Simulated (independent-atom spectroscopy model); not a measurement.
**X-ray reflectivity of LiF / MgF₂ / In₂O₃ / WO₃ / Al₂O₃**

Simulated: specular X-ray reflectivity by Parratt recursion with Névot-Croce roughness and Henke factors; no beam divergence or background; θ is the grazing angle of incidence, not 2θ. Photon energy 8047.8 eV; layers from the top.

```
layer  density (g/cm³)  thickness (nm)  roughness of its top (nm)
  LiF             2.35            49.2                       0.28
 MgF₂             2.94            38.3                       0.49
In₂O₃             6.48            2.38                       0.79
  WO₃             6.89            16.2                       0.58
Al₂O₃             3.95       substrate                       0.41
```

```tsv
θ (°)	log₁₀ R
0.06	0.00
0.07	0.00
0.08	0.00
0.09	0.00
0.1	0.00
0.11	0.00
0.12	0.00
0.13	0.00
0.14	0.00
0.15	0.00
0.16	0.00
0.17	-0.01
0.18	-0.01
0.19	-0.01
0.2	-0.01
0.21	-0.02
0.22	-0.06
0.23	-0.12
0.24	-0.06
0.25	-0.30
0.26	-0.21
0.27	-0.47
0.28	-0.13
0.29	-0.18
0.3	-0.38
0.31	-0.26
0.32	-0.36
0.33	-0.49
0.34	-0.35
0.35	-0.45
0.36	-0.87
0.37	-0.95
0.38	-0.96
0.39	-1.52
0.4	-2.26
0.41	-1.68
0.42	-1.53
0.43	-1.52
0.44	-1.85
0.45	-2.25
```

The reflectivity stays below one half from 0.32° on. Away from its ends the grid shows 6 minima deeper than 0.02 in log₁₀ R, and log₁₀ R is -2.2 at 0.45°.
